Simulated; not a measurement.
SrPb as a host for H

The calculation used DFT PBE, scalar-relativistic, plane waves, PAW.

Plane waves to 420 eV, a k mesh through Γ of 8×8×8 on the computed 4-atom cell and Gaussian smearing (0.10 eV); no spin polarisation for the host; each changed cell takes a mesh and smearing chosen by its own gap and starts from the host's moments or customary ones, or runs without spin. Cells and atoms are relaxed to the nearest stationary point that keeps the symmetry of their start (forces under 0.02 to 0.04 eV/Å, stress under 0.1 to 0.2 GPa); energies are at zero smearing, without zero-point or thermal terms.

Relaxed host (gap on the mesh 0 eV):

```yaml
crystal:
  lattice:
    - [2.56221, -6.19687, 0.00000]
    - [2.56221, 6.19687, 0.00000]
    - [0.00000, 0.00000, 4.71257]
  atoms:
    - { symbol: Sr, position: [0.86674, 0.13326, 0.25000] }
    - { symbol: Sr, position: [0.13326, 0.86674, 0.75000] }
    - { symbol: Pb, position: [0.58472, 0.41528, 0.25000] }
    - { symbol: Pb, position: [0.41528, 0.58472, 0.75000] }
```

Cases: (1) 2 H in a 1×1×1 repeat of the cell, at (0.292 0.708 0.250), (0.708 0.292 0.750) in fractions of that repeat, 2.73 Å from the nearest atom of the relaxed host; (2) 2 H in a 1×1×1 repeat of the cell, at (0.417 0.583 0.250), (0.583 0.417 0.750) in fractions of that repeat, 2.08 Å from the nearest atom of the relaxed host; (3) 1 H in a 1×1×2 repeat of the cell, at (0.292 0.708 0.125) in fractions of that repeat, 2.73 Å from the nearest atom of the relaxed host; (4) 1 H in a 1×1×2 repeat of the cell, at (0.417 0.583 0.125) in fractions of that repeat, 2.08 Å from the nearest atom of the relaxed host.

Problem. Give the energy per H taken from half an H2 molecule (negative: uptake is favourable), the swelling and the final surroundings.

Solution.
```json
{"case": "1", "formula": "SrHPb", "energy per H (eV)": "-0.17", "ΔV (%)": "-0.2", "principal strains (%)": "+22.7 -0.8 -18.0", "nearest host atoms of the first H": "4 (Sr) from 2.44 Å"}
{"case": "2", "formula": "SrHPb", "energy per H (eV)": "-0.17", "ΔV (%)": "-0.2", "principal strains (%)": "+22.8 -0.8 -18.0", "nearest host atoms of the first H": "4 (Sr) from 2.44 Å"}
{"case": "3", "formula": "Sr4HPb4", "energy per H (eV)": "-0.11", "ΔV (%)": "-1.0", "principal strains (%)": "+1.5 -0.5 -1.9", "nearest host atoms of the first H": "4 (Sr) from 2.60 Å"}
{"case": "4", "formula": "Sr4HPb4", "energy per H (eV)": "-0.11", "ΔV (%)": "-1.0", "principal strains (%)": "+1.5 -0.6 -1.9", "nearest host atoms of the first H": "4 (Sr) from 2.60 Å"}
```

Each ion keeps what symmetry its start has, so a lower place off a symmetric site can be missed, above all for H.

Relaxed structure of case 2, the lowest per ion:

```
CELL_PARAMETERS angstrom
2.10024 -7.60795 0.00000
2.10024 7.60795 0.00000
0.00000 0.00000 4.67456
ATOMIC_POSITIONS crystal
Sr 0.83082 0.16918 0.25000
Sr 0.16918 0.83082 0.75000
Pb 0.56201 0.43799 0.25000
Pb 0.43799 0.56201 0.75000
H 0.24912 0.75088 0.25000
H 0.75088 0.24912 0.75000
```

Spin-orbit coupling is left out. In SrHPb a bond of the host changes by more than 0.6 Å or the volume by a third: the framework has rearranged or swollen or shrunk strongly, and the figure may no longer describe a topotactic step.

Cost: 5 runs of about 20 core-minutes in all, on Arm Neoverse V1 (shared hosts).